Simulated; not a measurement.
Values for one crystal, relaxed and computed with LDA (plane waves, PAW); other levels are named.

```yaml
volume_per_atom: 11.66 Å³
electronic_character: metallic (no gap)
Formation energy from the elements (no fitted shifts): -1.10 eV/atom
Pressure derivative B′: 4.6
Bulk modulus (Birch–Murnaghan fit): 132 GPa
Density of states at the Fermi level: 0.50 states/eV per atom (mean over ±0.08 eV)
highest_zone_centre_frequency: 20.31 THz
```

Which compound is it?
A. P2W, Cmc2_1 (P on 4a, P on 4a, W on 4a)
B. SiTe, P4/nmm (Si on 2c, Te on 2a)
C. CdSiN2, R-3m (Cd on 3b, Si on 3a, N on 6c)
D. CdGaO3, P4mm (Ga on 1b, Cd on 1a, O on 2c, O on 1b)

D, CdGaO3, P4mm (Ga on 1b, Cd on 1a, O on 2c, O on 1b)

The start of the workflow was typed in or built on a structure type; neither database checked (COD, Materials Project) lists it. Its standing as an ambient phase is unchecked. The cell was relaxed with LDA under the symmetry of its start; whether a distortion lowers the energy is not shown. With an odd number of electrons in the cell and no spin polarisation, the count alone makes it a metal. As this level gives no gap, phonon frequencies hold no LO–TO term and depend on the k-mesh and smearing (Fermi–Dirac, 0.1 eV here). The references are the lowest solids computed at this level, not always the standard phases (solids in place of the gases). Scalar-relativistic: spin–orbit coupling is off unless named, which matters more the heavier the elements.

Potentials: the earlier of the program's two PAW sets. The files were generated under PBE; for other functionals the program regenerates the frozen cores, and for LDA and PBEsol the local potential too.
